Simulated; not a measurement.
Input:

Input:
```yaml
crystal:
  lattice:
    - [0.0, 2.9356836123, 2.9356836123]
    - [2.9356836123, 0.0, 2.9356836123]
    - [2.9356836123, 2.9356836123, 0.0]
  atoms:
    - { symbol: Mg, position: [0.0, 0.0, 0.0] }
    - { symbol: Se, position: [0.25, 0.25, 0.25] }
kpoints:
  mp_grid: { grid: [8, 8, 8] }
basis: { xc_grid: 2 }
hamiltonian:
  xc: lda
  pseudopotentials: { kind: paw }
scf:
  occupations: { method: gaussian, width: 0.01 }
relax:
  f_tol: 0.002
  max_steps: 60
  cell: { stress_tol: 0.008 }
output: { eigenvalues: true }
```

Output (shortened):

```
Pseudopotential: Mg, paw, valence charge 10
Pseudopotential: Se, paw, valence charge 16
Functional definition: SPW92
Crystal: 2 atoms, lattice volume = 50.601 Å³
Basis set: ecut = 420 eV, 965 PW (Γ), exchange–correlation on 60×60×60 points (8 copies of the dense FFT grid, shifted against one another)
Bands: 17, of which v1, the nominal top of the filled ones, is band 13 counted from 1 (12 counted from 0)
Symmetry: 24 space group operations
Space group: F-43m (ITA 216), of the structure as read, at distance tolerance 3.7e-5 Å
k-points: 29 of 512 (time reversal used)
SCF iter   1: F=—  HF=-7287.341876 eV  |F-HF|=—  |Δ(HF+E_count)|=         —  Δρ=5.34e-3  dr2=5.77e-3  ethr=1.77e-3  ⟨swp⟩=6.0  Hψ=2462  notcnv=0
preconditioner: auto → none
SCF iter   2: F=—  HF=-7287.337559 eV  |F-HF|=—  |Δ(HF+E_count)|=   4.32e-3  Δρ=2.18e-3  dr2=1.09e-3  ethr=2.22e-5  ⟨swp⟩=2.0  Hψ=1218  notcnv=0
SCF iter   3: F=—  HF=-7287.337151 eV  |F-HF|=—  |Δ(HF+E_count)|=   4.08e-4  Δρ=3.87e-4  dr2=4.21e-5  ethr=4.19e-6  ⟨swp⟩=2.0  Hψ=984  notcnv=0
SCF iter   4: F=—  HF=-7287.337139 eV  |F-HF|=—  |Δ(HF+E_count)|=   1.15e-5  Δρ=9.19e-5  dr2=8.72e-6  ethr=1.62e-7  ⟨swp⟩=2.0  Hψ=922  notcnv=0
iter 5 did not close the SCF: its close was put off for the readings that it lacked (scf_convergence_deferred on its scf_iter line)
SCF iter   5: F=-7287.337135 eV  HF=-7287.337135 eV  |F-HF|=2.48e-8  |Δ(HF+E_count)|=   4.33e-6  Δρ=1.27e-5  dr2=7.43e-8  ethr=3.35e-8  ⟨swp⟩=2.0  Hψ=841  notcnv=0
SCF iter   6: F=-7287.337135 eV  HF=-7287.337135 eV  |F-HF|=4.58e-9  |Δ(HF+E_count)|=   1.08e-8  Δρ=2.85e-6  dr2=2.94e-9  ethr=2.86e-10  ⟨swp⟩=2.0  Hψ=1828  notcnv=0
SCF 1 converged in 6 iterations: F = -7287.337135 eV  dr2 = 2.94e-9
relax step   1: F+E_penalty+E_count = -7287.33713474 eV  Δ(F+E_penalty+E_count) = +0.000e0 eV  max|allowed force component| = 1.318e-16 eV/Å  Δτ_max = 0.0000 Å  P = +0.006 GPa  Ω = 50.601 Å³  (6 SCF iters, dr2 threshold 1.00e-7 eV, accepted)
Crystal: 2 atoms, lattice volume = 50.601 Å³
iter 1 solved again at ethr=1.87e-7 eV; its pass at ethr=3.10e-3 eV (dr2=4.86e-5 eV) is discarded
SCF iter   1: F=—  HF=-7287.337132 eV  |F-HF|=—  |Δ(HF+E_count)|=         —  Δρ=2.79e-6  dr2=3.96e-9  ethr=1.87e-7  ⟨swp⟩=3.0  Hψ=3613  notcnv=0
preconditioner: auto → none
SCF iter   2: F=—  HF=-7287.337135 eV  |F-HF|=—  |Δ(HF+E_count)|=   2.89e-6  Δρ=1.77e-6  dr2=1.03e-9  ethr=1.52e-11  ⟨swp⟩=3.0  Hψ=1111  notcnv=0
SCF iter   3: F=—  HF=-7287.337135 eV  |F-HF|=—  |Δ(HF+E_count)|=  4.97e-10  Δρ=6.37e-7  dr2=9.29e-11  ethr=3.97e-12  ⟨swp⟩=2.0  Hψ=870  notcnv=0
SCF iter   4: F=—  HF=-7287.337135 eV  |F-HF|=—  |Δ(HF+E_count)|=  1.09e-11  Δρ=1.16e-7  dr2=5.15e-12  ethr=3.57e-13 (applied; sched 1.00e-12)  ⟨swp⟩=2.0  Hψ=819  notcnv=0
SCF iter   5: F=-7287.337135 eV  HF=-7287.337135 eV  |F-HF|=9.09e-13  |Δ(HF+E_count)|=  9.09e-13  Δρ=3.19e-8  dr2=2.17e-13  ethr=1.00e-12  ⟨swp⟩=3.0  Hψ=2059  notcnv=0
SCF 2 converged in 5 iterations: F = -7287.337135 eV  dr2 = 2.17e-13
relax step   2: F+E_penalty+E_count = -7287.33713474 eV  Δ(F+E_penalty+E_count) = -2.293e-9 eV  max|allowed force component| = 1.156e-16 eV/Å  Δτ_max = 0.0000 Å  P = +0.006 GPa  Ω = 50.601 Å³  stress off target by 6.06e-3 GPa  SCF on the basis re-selected at …
basis re-selected at this cell: Δ(F+E_penalty+E_count) = -2.293e-9 eV, ΔP = +0.000 GPa vs the last step
the relaxation is at rest under the 24 symmetry operations that the run kept from its start: a minimum is not shown …
SCF converged after 5 iterations
Stability not checked: this state was not tested for a lower state beside it, because too few of the mixer's solves of this state at the end of the SCF gave a …
Free energy (F): -7287.337135 eV
Harris-Foulkes:  -7287.337135 eV  (|F-HF|=9.09e-13)
Internal energy: -7287.337135 eV  (E = F + TS)
E sigma→0 (E₀):  -7287.337135 eV
Fermi energy:    5.549887 eV
--- Per-component energies (eV) ---
  E_band       = -770.870622
  E_kinetic    = 197.273620
  E_local      = -4368.627419  (includes V_loc(G=0)·N_el)
  E_nonlocal   = -493.906500
  E_hartree    = 1922.719765
  E_xc         = -133.474001
  E_vxc        = -137.351805  (∫ρ·V_xc dr)
  E_paw        = -2097.492672  (= ΣΔE_a)
  E_vpaw       = 186.302572  (= ΣTr[D̂ρ^β])
  E_aug_tail   = -0.000604  (compensation charges beyond the density's cutoff)
  E_ewald      = -2316.197166
  E_core_change = 2.367842  (= ΣΔE_core)
  E_smearing   =  0.000000  (= −TS)
  E_closure    =  0.000000  (closes the sum)
  Σ components = -7287.337135   (vs F -7287.337135, Δ=0.00e0)
  [band-id]    e_kinetic+e_local+e_nonlocal+2·e_hartree+e_vxc+e_vpaw+e_augmentation_tail = -770.870607   (vs E_band -770.870622, Δ=1.56e-5)
--- Forces (eV/Å), atoms counted from 1 ---
  atom   1  Mg     0.00000000     0.00000000     0.00000000
  atom   2  Se     0.00000000     0.00000000     0.00000000
  max |Σ_I F_I| component: 1.76e-16 eV/Å
--- Stress (GPa, compression-positive) ---
        0.006061       0.000000       0.000000
        0.000000       0.006061       0.000000
        0.000000       0.000000       0.006061
  P = ⅓ Tr σ = 0.0061 GPa (0.061 kbar)
--- Band table (eV; the first three rows and the last of 29) ---
  k-point 0: bands = ["-69.2986", "-41.4618", "-41.4618", "-41.4618", "-41.4568", "-41.4568", "-36.7257", "-36.7257", "-36.7257", "-7.5254", "4.2762", "4.2762", "4.2762", "6.8236", "11.3745", "11.3745", "11.3745"]
  k-point 1: bands = ["-69.2986", "-41.4618", "-41.4618", "-41.4618", "-41.4568", "-41.4568", "-36.7260", "-36.7257", "-36.7257", "-7.4462", "3.4471", "4.2126", "4.2126", "7.6028", "11.2046", "11.5552", "11.5552"]
  k-point 2: bands = ["-69.2986", "-41.4618", "-41.4618", "-41.4616", "-41.4568", "-41.4568", "-36.7268", "-36.7259", "-36.7259", "-7.2424", "2.1834", "4.0706", "4.0706", "8.4020", "11.4422", "11.6299", "11.6299"]
  k-point 28: bands = ["-69.2986", "-41.4616", "-41.4615", "-41.4614", "-41.4569", "-41.4568", "-36.7276", "-36.7268", "-36.7266", "-6.7091", "1.6775", "2.2666", "2.7803", "9.3665", "11.5003", "11.7845", "11.9039"]
--- Relaxed structure (1 steps of the walk, 1 accepted, 1 SCFs on fresh bases) ---
  F+E_penalty+E_count = -7287.33713474 eV   max|allowed force component| = 1.156e-16 eV/Å   (the final SCF, on the basis selected at the relaxed cell)
  cell:  # Å, volume = 50.6008 Å³
    - [0.0, 2.9356836123, 2.9356836123]
    - [2.9356836123, 0.0, 2.9356836123]
    - [2.9356836123, 2.9356836123, 0.0]
  atoms:
    - { symbol: Mg, position: [0.0, 0.0, 0.0] }
    - { symbol: Se, position: [0.25, 0.25, 0.25] }
```

Cost: roughly 5 core-seconds on shared cores.

The workflow started from a Materials Project entry (that database holds measured and hypothetical structures alike); the Crystallography Open Database copy checked does not list it. COD files the formula under space group No. 225. Whether it is the stable phase at ambient conditions was not checked. Symmetry was held in the LDA relaxation; whether a distortion lowers the energy is not shown. Spin–orbit coupling is left out wherever it is not named.

Potentials: the later of the program's two PAW sets.

The program is a plane-wave DFT code.
